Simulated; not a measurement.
With PBEsol in a plane-wave PAW code, Mn3SiN in the anti-perovskite structure (Pm-3m) relaxes to a = 3.677 Å. Si has 12 nearest neighbours from 2.60 Å (cuboctahedral); N has 6 nearest neighbours from 1.84 Å (octahedral). Against the elements it lies at -39 kJ/mol of atoms, with no fitted shifts.

Electronic character: metallic (no gap). The magnetic state found is ferromagnetic. The net moment is 0.37 μB per atom.

The bulk modulus is 283 GPa. The elastic constants imply a Debye temperature near 689 K.

The start of the workflow was typed in or built on a structure type; neither database checked (COD, Materials Project) lists it. Its standing as an ambient phase is unchecked. The PBEsol relaxation kept the symmetry of its start; its stability against distortions is not shown here. The final state is ferromagnetic, chosen from 4 collinear starts compared on coarse meshes (ties went to the first, and starts can fall back to one state), not a proven ground state. The volume moved by -19 % from the start of the relaxation. No Hubbard U is applied. As this level gives no gap, shear constants depend on the k-mesh and smearing (Fermi–Dirac, 0.1 eV here). The references are the lowest solids computed at this level, not always the standard phases (solids in place of the gases).

Potentials: the later of the program's two PAW sets.
